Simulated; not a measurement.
A starting guess for GeW:

```xyz
2
Lattice="3.5539 0.0000 0.0000 -1.7770 3.0778 0.0000 0.0000 0.0000 3.4685" Properties=species:S:1:pos:R:3 pbc="T T T"
W      0.0000     0.0000     0.0000
Ge     1.7770     1.0259     1.7342
```

### Question
What pressure does plane-wave PAW r²SCAN find here?

### Answer
-23.1 GPa.

### Question
Cell and atoms are relaxed under the start's symmetry. What changes?

### Answer
The volume shrinks by 16.3 % and the energy changes by -285 meV/atom; space group P-6m2. Structure at the end of this first relaxation, on a coarse k-mesh:
```xyz
2
Lattice="3.2270 0.0000 0.0000 -1.6135 2.7947 0.0000 0.0000 0.0000 3.5226" Properties=species:S:1:pos:R:3 pbc="T T T"
W      0.0000     0.0000     0.0000
Ge     1.6135     0.9316     1.7613
```

The cell is a constructed one: a structure type filled with these elements; neither database checked (COD, Materials Project) lists it. Whether it is the stable phase at ambient conditions was not checked. Symmetry was held in the r²SCAN relaxation; whether a distortion lowers the energy is not shown. No spin polarisation was allowed. Spin–orbit coupling is left out wherever it is not named.

Potentials: the later of the program's two PAW sets.
